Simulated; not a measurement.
In DFT-r²SCAN with PAW potentials, BaMg$_{2}$Sb$_{2}$ in the trigonal phase (P-3m1; Ba on 1a, Mg on 2d, Sb on 2d) relaxes to a = 4.790 Å, c = 8.192 Å. Ba has 6 nearest neighbours from 3.54 Å (octahedral); Mg has 4 nearest neighbours from 2.90 Å (tetrahedral). Its formation energy from the elements is -93 kJ/mol of atoms, with no fitted shifts.

The Kohn–Sham gap is 1.20 eV (indirect). The valence maximum lies at Γ and the conduction minimum at M (3 equivalent valleys). Gap from r²SCAN with spin–orbit coupling: 1.00 eV. Electrons at the band edge weigh 0.14, 0.87, 1.7 mₑ (principal values).

The bulk modulus is 39.6 GPa. Bader charges are Ba +1.34, Mg +1.55, Sb -2.22 e.

The workflow started from a Materials Project entry (that database holds measured and hypothetical structures alike); the Crystallography Open Database files this formula in space group No. 164, but the cells were not matched. Whether it is the stable phase at ambient conditions was not checked. The r²SCAN relaxation kept the symmetry of its start; whether a distortion lowers the energy is not shown. The references are the lowest solids computed at this level, not always the standard phases. Spin–orbit coupling is left out wherever it is not named.

Potentials: the later of the program's two PAW sets.
